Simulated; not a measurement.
Sr2Sb:
```xyz
6
Lattice="-2.5235 2.5235 8.8989 2.5235 -2.5235 8.8989 2.5235 2.5235 -8.8989" Properties=species:S:1:pos:R:3 pbc="T T T"
Sr     0.0000     2.5235     0.0000
Sr     2.5235     0.0000     0.0000
Sr     0.0000     0.0000     5.7341
Sr     0.0000     0.0000    12.0637
Sb     0.0000     0.0000     2.3993
Sb     0.0000     0.0000    15.3985
```

This is the r²SCAN-relaxed structure.

### Question
All from DFT-r²SCAN with PAW potentials, unless another level is named. Give the electronic character.

### Answer
metallic (no gap).

### Question
What about the density of states at the Fermi level?

### Answer
0.24 states/eV per atom (mean over ±0.08 eV).

### Question
And the formation energy from the elements (no fitted shifts)?

### Answer
-1.06 eV/atom.

Space group I4/mmm. The workflow started from an entry of the Crystallography Open Database (COD). Whether it is the stable phase at ambient conditions was not checked. The r²SCAN relaxation kept the symmetry of its start; whether a distortion lowers the energy is not shown. The references are the lowest solids computed at this level, not always the standard phases. Scalar-relativistic: spin–orbit coupling is off unless named, which matters more the heavier the elements.

Potentials: the later of the program's two PAW sets.
